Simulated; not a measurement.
W as a free-standing sheet: computed properties

W:
```
W
1.0
    4.94747     0.00000     0.00000
    0.00000     4.94747     0.00000
    0.00000     0.00000    26.00000
W
4
Direct
  0.19507   0.69507   0.50000
  0.80493   0.30493   0.50000
  0.30493   0.19507   0.50000
  0.69507   0.80493   0.50000
```
The layer is periodic in x and y and isolated along z.

Method: plane-wave PAW PBE. Lattice and atoms are relaxed at this level; other levels are named.

### Structure

```yaml
In-plane lattice: a = 4.947 Å
distance_between_the_outermost_nuclei: 0.00 Å
```

### Electronic structure

```yaml
electronic_character: metallic
work_function: 5.45 eV
Gap with spin–orbit coupling: none
```

Space group P4/mbm. The layer was typed in or built on a layer type; whether it exists free-standing was not checked. It is flat by the symmetry kept. The cell was relaxed with PBE under the symmetry of its start; whether a distortion lowers the energy is not shown. The run is not spin-polarised. Scalar-relativistic: spin–orbit coupling is off unless named, which matters more the heavier the elements.

Potentials: the later of the program's two PAW sets.
